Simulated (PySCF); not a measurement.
## C4H6BF (SMILES C#CB(F)CC): values from several kinds of calculation

**Molecular properties.** Highest occupied level: -8.10 eV (B3LYP/def2-TZVP, PySCF) [1]. Highest occupied level: -9.70 eV (CAM-B3LYP/def2-TZVP, PySCF) [2]. Highest occupied level: -7.07 eV (PBE/def2-TZVP, PySCF) [2]. Highest occupied level: -7.09 eV (PBE/def2-TZVP, PySCF) [1]. Orbital gap: 6.40 eV (B3LYP/def2-TZVP, PySCF) [1]. Orbital gap: 9.25 eV (CAM-B3LYP/def2-TZVP, PySCF) [2]. Orbital gap: 4.66 eV (PBE/def2-TZVP, PySCF) [1]. Orbital gap: 4.56 eV (PBE/def2-TZVP, PySCF) [2].

[1] gas phase, geometry PBE0-D3(BJ)/def2-SVP. [2] gas phase, geometry PBE-D3(BJ)/def2-SVP.

Each value carries the errors of the level beside it; levels differ from row to row.
